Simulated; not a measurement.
MgO:
```xyz
2
Lattice="0.0000 2.1021 2.1021 2.1021 0.0000 2.1021 2.1021 2.1021 0.0000" Properties=species:S:1:pos:R:3 pbc="T T T"
O      0.0000     0.0000     0.0000
Mg     2.1021     2.1021     2.1021
```

Relaxed with r²SCAN.

Problem. Give charges and volumes of the independent atoms from Bader basins, plane-wave PAW r²SCAN.

Solution. 

```csv
atom,Bader charge (e),Bader volume (Å³)
O1,-1.74,14.1
Mg2,+1.74,4.4
```

Space group Fm-3m (rock salt). The cell was relaxed with r²SCAN under the symmetry of its start; phonons on a q-mesh show no instability.

Potentials: the later of the program's two PAW sets.
